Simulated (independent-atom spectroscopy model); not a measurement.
# X-ray reflectivity of V / MgO / B₄C / Hf / Si

Calculated: specular X-ray reflectivity by Parratt recursion with Névot-Croce roughness and Henke factors; no beam divergence or background; θ is the grazing angle of incidence, not 2θ. Photon energy 8047.8 eV; layers from the top.

```tsv
layer	density (g/cm³)	thickness (nm)	roughness of its top (nm)
V	5.49	54.3	0.62
MgO	3.41	2.44	0.53
B₄C	2.26	49.8	0.51
Hf	12.98	9.6	0.81
Si	2.33	substrate	0.68
```

(θ (°), log₁₀ R): (0.060, -0.02), (0.070, -0.02), (0.080, -0.02), (0.090, -0.02), (0.100, -0.03), (0.110, -0.03), (0.120, -0.03), (0.130, -0.04), (0.140, -0.04), (0.150, -0.04), (0.160, -0.05), (0.170, -0.05), (0.180, -0.06), (0.190, -0.06), (0.200, -0.07), (0.210, -0.07), (0.220, -0.08), (0.230, -0.08), (0.240, -0.09), (0.250, -0.10), (0.260, -0.11), (0.270, -0.13), (0.280, -0.14), (0.290, -0.16), (0.300, -0.20), (0.310, -0.25), (0.320, -0.33), (0.330, -0.46), (0.340, -0.59), (0.350, -0.73), (0.360, -0.83), (0.370, -1.05), (0.380, -0.76), (0.390, -1.25), (0.400, -1.26), (0.410, -0.88), (0.420, -2.20), (0.430, -0.99), (0.440, -0.93), (0.450, -2.14)

The reflectivity stays below one half from 0.32° on. Away from its ends the grid shows 3 minima deeper than 0.02 in log₁₀ R, and log₁₀ R is -2.1 at 0.45°. Above the critical angle this step would barely resolve the fastest fringes.
